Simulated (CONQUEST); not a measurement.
CONQUEST run on SnO2 (Pnnm, 6 atoms in the cell; from Materials Project mp-856, changed as shown): self-consistent single point.

Computed with PBE, numerical atomic orbitals double-zeta with polarisation (the shipped basis), PseudoDojo norm-conserving potentials made for PBE (CONQUEST).

The change in words: lattice vector a scaled by 0.98. Reference geometry (P4_2/mnm):
```yaml
crystal:
  lattice:
    - [4.76482, 0.00000, 0.00000]
    - [0.00000, 4.76482, 0.00000]
    - [0.00000, 0.00000, 3.20750]
  atoms:
    - { symbol: Sn, position: [0.50000, 0.50000, 0.50000] }
    - { symbol: Sn, position: [0.00000, 0.00000, 0.00000] }
    - { symbol: O, position: [0.19403, 0.80597, 0.50000] }
    - { symbol: O, position: [0.80597, 0.19403, 0.50000] }
    - { symbol: O, position: [0.69403, 0.69403, 0.00000] }
    - { symbol: O, position: [0.30597, 0.30597, 0.00000] }
```

Reference input (self-consistent single point, DFT, PBE, numerical atomic orbitals double-zeta with polarisation (the shipped basis), PseudoDojo norm-conserving potentials made for PBE): basis = DZP; Diag.MPMeshX, Y, Z = 4 4 6; potentials = PseudoDojo norm-conserving PBE; Grid.GridCutoff = 175 Ha; DM.SolutionMethod = diagon; Diag.SmearingType = 1; Diag.kT = 0.001837 Ha; Diag.GammaCentred = true; Diag.MPOrder = 0; minE.SCTolerance = 1.0e-07; SC.MaxIters = 100; SC.LinearMixingFactor = 0.5. This run's input differs from it in these lines:

```diff
@@ -33,3 +33,3 @@
 # file: coords.dat
-     9.004204833      0.000000000      0.000000000
+     8.824121492      0.000000000      0.000000000
      0.000000000      9.004204833      0.000000000
```

The program printed (abridged):

```
    PulayMixSC: Starting Pulay mixing, A_up =  0.500 A_dn =  0.500
    PulayMixSC: Spin non-polarised calculation.
    PulayMixSC: with Kerker preconditioning, q0 =  0.100
          Harris-Foulkes Energy            :      -223.921420272515718 Ha
    PulayMixSC: Pulay iteration     1 residual:              0.70652E-02
          Harris-Foulkes Energy            :      -223.716071026607096 Ha
    PulayMixSC: Pulay iteration     2 residual:              0.25826E-02
          Harris-Foulkes Energy            :      -223.707597395545662 Ha
    PulayMixSC: Pulay iteration     3 residual:              0.11087E-02
   [... lines left out ...]
          Harris-Foulkes Energy            :      -223.705546641388622 Ha
    PulayMixSC: Pulay iteration     6 residual:              0.10511E-04
          Harris-Foulkes Energy            :      -223.705546412425406 Ha
    PulayMixSC: Pulay iteration     7 residual:              0.44831E-06
          Harris-Foulkes Energy            :      -223.705546414457388 Ha
    PulayMixSC: Pulay iteration     8 residual:              0.24884E-06
          Harris-Foulkes Energy            :      -223.705546415380638 Ha
    PulayMixSC: Pulay iteration     9 residual:              0.30160E-07
    PulayMixSC: Reached SCF tolerance of  0.30160E-07 after      9 iterations
      | Number of electrons      =        52.000023
      |* Harris-Foulkes energy   =      -223.705546415380638 Ha
      |* DFT total energy        =      -223.705546415412982 Ha

    force: Forces on atoms (Ha/a0)
    force:  Atom   X              Y              Z
    force:     1   0.0000000000   0.0000000000  -0.0000000000
    force:     2   0.0000000000  -0.0000000000  -0.0000000000
    force:     3   0.0002690247   0.0000285780  -0.0000000000
    force:     4  -0.0002690247  -0.0000285780   0.0000000000
    force:     5   0.0002690247  -0.0000285780   0.0000000000
    force:     6  -0.0002690247   0.0000285780   0.0000000000

    force: Maximum force :        0.00026902(Ha/a0) on atom         4 in x direction
    force: Force Residual:        0.00022089 Ha/a0
    force: Total stress:        -16.69224055     0.00000000     0.00000000 GPa
                             0.00000000   -15.57411483     0.00000000
                             0.00000000     0.00000000   -20.12794272
    force: Average pressure:     17.46476603 GPa

    get_E_and_F: Change in energy during last step of electronic optimisation: -0.92325E-09
```

The run converged in 9 iterations. CONQUEST prints the stress tensor with tension positive. Against the reference run the free energy goes up by 21.3 meV/atom, the pressure goes from 13.01 to 17.46 GPa and the gap on the mesh goes from 0.800 to 0.996 eV.

The program uses no crystal symmetry, so grid and mesh can part values that symmetry would make equal. The atom-centred basis is finite, which shifts total energies, pressures and gaps against plane waves. The structure comes from a collection of computed structures, made at another level of theory; the collection holds predicted forms beside known ones.

Cost on one core: roughly 2.2 core-minutes.
